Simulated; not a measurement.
YAl₂Si₂:
```
CELL_PARAMETERS angstrom
      4.21089     0.00000     0.00000
     -2.10545     3.64674     0.00000
      0.00000     0.00000     6.56137
ATOMIC_POSITIONS crystal
  Si 0.33333 0.66667 0.25992
  Si 0.66667 0.33333 0.74008
  Al 0.33333 0.66667 0.64512
  Al 0.66667 0.33333 0.35488
  Y  0.00000 0.00000 0.00000
```

Relaxed with PBE. Special points in fractions of this cell's reciprocal vectors: Γ (0.000, 0.000, 0.000); M (0.500, 0.000, 0.000); K (0.333, 0.333, 0.000); A (0.000, 0.000, 0.500); L (0.500, 0.000, 0.500); H (0.333, 0.333, 0.500).

Question: List the band energies nearest the Fermi level at these points for the unnamed program at the PBE level (PAW).

Answer: In eV from the Fermi level; about four levels below and three above (degenerate sets whole), none deeper than 8.9 eV; points with the same levels are listed once.

```
k                          below           above
-  -----------------------------  --------------
Γ  -2.49 -2.49 -0.69 -0.39 -0.39  0.52 0.52 0.59
M        -3.10 -3.08 -2.27 -1.30  1.97 2.02 2.83
K        -5.10 -3.01 -3.01 -2.63  1.01 2.23 2.23
A  -1.85 -1.85 -1.76 -1.76 -0.34  0.23 0.23 1.06
L        -2.86 -1.67 -1.21 -0.88  0.05 1.34 1.77
H        -4.53 -3.76 -2.15 -2.15  0.64 0.64 2.01
```

Space group P-3m1. The workflow started from an entry of the Crystallography Open Database (COD). Its standing as an ambient phase is unchecked. The PBE relaxation kept the symmetry of its start; whether a distortion lowers the energy is not shown. No spin polarisation was allowed. Spin–orbit coupling is left out wherever it is not named.

Potentials: the later of the program's two PAW sets.
